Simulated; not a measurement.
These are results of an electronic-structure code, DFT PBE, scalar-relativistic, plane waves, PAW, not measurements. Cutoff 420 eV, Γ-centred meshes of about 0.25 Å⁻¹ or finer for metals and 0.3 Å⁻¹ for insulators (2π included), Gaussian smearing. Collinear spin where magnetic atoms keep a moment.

A search for InCuO relaxed 25 candidates briefly (structure types from databases with the species swapped, cells proposed by chemical analogy and random cells on Wyckoff sites, of up to 12 atoms) and refined the best few, then tested the leader with phonons.

Energies over the elements count from the elements' standard structures at the same level (O₂ as a molecule), with no fitted energy shifts.

Q: Which structure came out lowest?

A: Space group Pmmn (No. 59), orthorhombic, a = 3.425 Å, b = 4.125 Å, c = 6.354 Å. Around In lie 4 O at 2.19–2.21 Å and 4 Cu at 2.75–2.89 Å; around Cu lie 4 Cu at 2.68 Å, 4 In at 2.75–2.89 Å and 1 O at 2.83 Å; O has 4 In at 2.19–2.21 Å, 4 O at 2.74 Å and 1 Cu at 2.83 Å. It came from a cell built on the sites of a database cell of TiClO (Pmmn). Its energy over the elements is −0.65 eV/atom, and it has no gap on the mesh, with no moments. Its phonons show no mode under −5 cm⁻¹ on the q points computed, but dip to 36i cm⁻¹ between them, so its stability is open.

```cif
data_structure
_symmetry_space_group_name_H-M 'Pmmn:1'
_symmetry_Int_Tables_number 59
_cell_length_a 3.4246
_cell_length_b 4.1251
_cell_length_c 6.3541
_cell_angle_alpha 90.000
_cell_angle_beta 90.000
_cell_angle_gamma 90.000
_cell_volume 89.76
loop_
_atom_site_label
_atom_site_type_symbol
_atom_site_symmetry_multiplicity
_atom_site_Wyckoff_symbol
_atom_site_fract_x
_atom_site_fract_y
_atom_site_fract_z
_atom_site_occupancy
In1 In 2 b 0.00000 0.50000 0.17125 1
Cu1 Cu 2 a 0.50000 0.50000 0.50973 1
O1 O 2 a 0.50000 0.50000 0.95517 1
```

It is the lowest that this search found, not a proven ground state; larger cells weren't tried, and a mixture of other phases may lie lower. No Hubbard U is applied to the 3d shell of Cu. The runs of the search kept here took about 310 CPU minutes on Intel(R) Xeon(R) Processor @ 2.50GHz (Skylake/Cascade Lake), a shared host. Some types were kept out of the candidates beforehand, so the set may lack a known form.
